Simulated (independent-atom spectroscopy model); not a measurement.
# DyN: X-ray fluorescence

Material: DyN, density 9.935 g/cm³ (from a cell in the Crystallography Open Database). Calculated with the Sherman equation for a thick sample under monochromatic light: primary fluorescence only, ideal detector. Only a fixed set of main lines is modelled (Kα, Kβ; from Sc Lℓ, Lη, Lα, Lβ1-4,6,15, Lγ1-3; from Gd Mα and Mβ, which are rough), and Siegbahn partners within 80 eV are merged at their weighted mean. Lines under 1 keV or 0.3 % are left out.

Conditions: 40 keV photons, incidence 60°, take-off 40° from the surface.

```
energy (keV)  assignment  relative intensity  depth (μm)
       1.291    Dy Mα1,2                0.84        0.42
       5.743       Dy Lℓ                 3.1         2.4
       6.491    Dy Lα1,2               100.0         3.3
       6.534       Dy Lη                 1.8         3.4
       7.204      Dy Lβ4                30.0         4.3
       7.248      Dy Lβ1                87.2         4.3
       7.370      Dy Lβ3                44.3         4.5
       7.374      Dy Lβ6                 1.4         4.5
       7.636   Dy Lβ2,15                25.2         4.9
       8.426      Dy Lγ1                 8.6         2.4
       8.737    Dy Lγ2,3                 8.1         2.0
```

The depth is the 1/e sampling depth of each line in this geometry.

No peak is listed for N: its lines are not excited, lie outside the range or fall under the cut.
